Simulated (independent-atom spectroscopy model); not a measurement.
# X-ray reflectivity of Sn / LiNbO₃ / Si

Calculated: specular X-ray reflectivity by Parratt recursion with Névot-Croce roughness and Henke factors; no beam divergence or background; θ is the grazing angle of incidence, not 2θ. Photon energy 8047.8 eV; layers from the top.

| layer | density (g/cm³) | thickness (nm) | roughness of its top (nm) |
| --- | --- | --- | --- |
| Sn | 6.62 | 3.95 | 0.85 |
| LiNbO₃ | 4.11 | 27.4 | 0.97 |
| Si | 2.33 | substrate | 0.96 |

```csv
θ (°),log₁₀ R
0.08,-0.02
0.11,-0.03
0.14,-0.04
0.17,-0.06
0.2,-0.07
0.23,-0.10
0.26,-0.14
0.29,-0.32
0.32,-0.85
0.35,-0.76
0.38,-1.15
0.41,-1.30
0.44,-1.21
0.47,-1.41
0.5,-1.73
0.53,-1.73
0.56,-1.69
0.59,-1.87
0.62,-2.16
0.65,-2.23
0.68,-2.18
0.71,-2.29
0.74,-2.57
0.77,-2.78
0.8,-2.73
0.83,-2.76
0.86,-2.99
0.89,-3.32
0.92,-3.37
0.95,-3.31
0.98,-3.45
1.01,-3.80
1.04,-4.05
1.07,-3.93
1.1,-3.94
1.13,-4.21
1.16,-4.58
1.19,-4.48
1.22,-4.35
1.25,-4.48
1.28,-4.80
1.31,-4.85
1.34,-4.68
1.37,-4.68
1.4,-4.88
1.43,-5.09
1.46,-5.02
1.49,-4.95
1.52,-5.04
1.55,-5.26
```

The reflectivity stays below one half from 0.29° on. Away from its ends the grid shows 10 minima deeper than 0.02 in log₁₀ R, and log₁₀ R is -5.3 at 1.55°.
